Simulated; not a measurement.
SiB2Mo5 in space group I4/mcm (No. 140; Mo on 16l, Mo on 4c, B on 8h, Si on 4a) under volume change, plane-wave PAW LDA, shape and atoms relaxed at each volume.

| V (Å³/atom) | E − E(relaxed) (meV/atom) | P (GPa) |
|---|---|---|
| 11.088 | (withheld) | (withheld) |
| 11.454 | 45.9 | 21.27 |
| 11.819 | 10.9 | 9.78 |
| 12.185 | 0.0 | 0.01 |
| 12.551 | 9.7 | -8.29 |
| 12.916 | (withheld) | (withheld) |
| 13.282 | 78.6 | -21.14 |

Problem. Fill in the missing entries.

Solution. 
- 12.916, E − E(relaxed) (meV/atom): 36.8
- 12.916, P (GPa): -15.28
- 11.088, E − E(relaxed) (meV/atom): 109.5
- 11.088, P (GPa): 34.77

Problem. What does a third-order Birch–Murnaghan fit give for V₀, B₀ and B′?

Solution. V₀ = 12.19 Å³/atom, B₀ = 298 GPa, B′ = 4.5.

The workflow started from an entry of the Crystallography Open Database (COD). Its standing as an ambient phase is unchecked. The cell was relaxed with LDA under the symmetry of its start; whether a distortion lowers the energy is not shown. No spin polarisation was allowed.

Potentials: the later of the program's two PAW sets.
